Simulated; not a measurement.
Space group Pm-3m (No. 221); a = 3.2175 Å, b = 3.2175 Å, c = 3.2175 Å, α = 90.00°, β = 90.00°, γ = 90.00°

```
atom  site  symmetry       x       y       z
----  ----  --------  ------  ------  ------
Nb      1a      m-3m  0.0000  0.0000  0.0000
As      1b      m-3m  0.5000  0.5000  0.5000
```

Q: What layers does a cut along (110) meet, and what is the surface unit cell?

A: Surface mesh 3.217 Å × 4.550 Å, angle 90.0°, area 14.64 Å². The stacking repeats (up to a lateral shift) every 2.275 Å. Layers (atoms within 0.1 Å grouped), per mesh:

| layer | height (Å) | atoms | gap to next (Å) |
|---|---|---|---|
| 1 | 0.00 | As Nb | 2.28 |

The structure was relaxed: PBE, not spin-polarised, no dispersion term. The cell is a decorated prototype, which may or may not be a known phase. Analysis: spglib and pymatgen, 0.01 Å.
